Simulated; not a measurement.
CdSiN$_{2}$ in space group R-3m (No. 166; Cd on 3a, Si on 3b, N on 6c) at seven volumes, plane-wave PAW PBE, shape and atoms relaxed at each. One row is withheld.

```
V (Å³/atom)  P (GPa)  gap on the k-mesh (eV)
-----------  -------  ----------------------
9.318          23.15                    1.81
9.626          14.05                    1.53
9.933              ?                       ?
10.240          0.00                    1.00
10.547         -5.35                    0.74
10.854         -9.79                    0.50
11.162        -13.44                    0.27
```

### Question
Fit the shown pressures and predict the withheld one.

### Answer
Third-order Birch–Murnaghan: P = (3/2)B₀(x^(7/2) − x^(5/2))[1 + (3/4)(B′ − 4)(x − 1)] with x = (V₀/V)^(2/3). Least squares on the six rows gives V₀ = 10.240 Å³/atom, B₀ = 193.9 GPa, B′ = 5.01. At V = 9.933, x = 1.0205 and P = 6.37 GPa. The run itself gave 6.41 GPa.

### Question
Do the same for the gap.

### Answer
A parabola in y = ln(V/V₀) gives E_g = 1.00 + (-8.5)y + (1)y² eV; at y = -0.0304 that is 1.26 eV. The run gave 1.26 eV.

The start of the workflow was typed in or built on a structure type; neither database checked (COD, Materials Project) lists it. Whether it is the stable phase at ambient conditions was not checked. Symmetry was held in the PBE relaxation; its stability against distortions is not shown here. Scalar-relativistic: spin–orbit coupling is off unless named, which matters more the heavier the elements.

Potentials: the later of the program's two PAW sets.
